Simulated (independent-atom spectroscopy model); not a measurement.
Simulated: specular X-ray reflectivity by Parratt recursion with Névot-Croce roughness and Henke factors; no beam divergence or background; θ is the grazing angle of incidence, not 2θ. Photon energy 8047.8 eV (λ = 1.5406 Å).

Question: A film of Rh lies on InP (density 4.81 g/cm³, roughness 0.88 nm). What thickness, density and surface roughness give this curve?

(θ (°), log₁₀ R): (0.090, -0.01), (0.130, -0.02), (0.170, -0.03), (0.210, -0.04), (0.250, -0.05), (0.290, -0.06), (0.330, -0.08), (0.370, -0.11), (0.410, -0.16), (0.450, -0.36), (0.490, -0.89), (0.530, -0.95), (0.570, -1.62), (0.610, -1.41), (0.650, -1.54), (0.690, -2.18), (0.730, -2.02), (0.770, -1.92), (0.810, -2.30), (0.850, -2.77), (0.890, -2.43), (0.930, -2.43), (0.970, -2.86), (1.010, -3.19), (1.050, -2.87), (1.090, -2.88), (1.130, -3.27), (1.170, -3.61), (1.210, -3.33), (1.250, -3.30), (1.290, -3.62), (1.330, -4.00), (1.370, -3.79), (1.410, -3.72), (1.450, -3.95), (1.490, -4.34), (1.530, -4.27), (1.570, -4.14), (1.610, -4.29), (1.650, -4.64), (1.690, -4.73), (1.730, -4.59), (1.770, -4.66), (1.810, -4.94), (1.850, -5.15), (1.890, -5.06), (1.930, -5.06), (1.970, -5.27), (2.010, -5.52), (2.050, -5.53), (2.090, -5.50), (2.130, -5.63), (2.170, -5.87), (2.210, -5.98), (2.250, -5.96), (2.290, -6.04), (2.330, -6.24), (2.370, -6.41), (2.410, -6.43), (2.450, -6.47)

Answer: The curve was made with thickness 24.7 nm, density 10.85 g/cm³ and roughness 0.68 nm. In a fit the fringe spacing fixes the thickness, the fringe contrast, and the critical angle where the film's is the higher one, the density, and the decay at high angle the roughness. Three successive clear minima on this grid, from 1.85° to 2.21°, give λ/(2Δsin θ) ≈ 25 nm without a refraction correction.
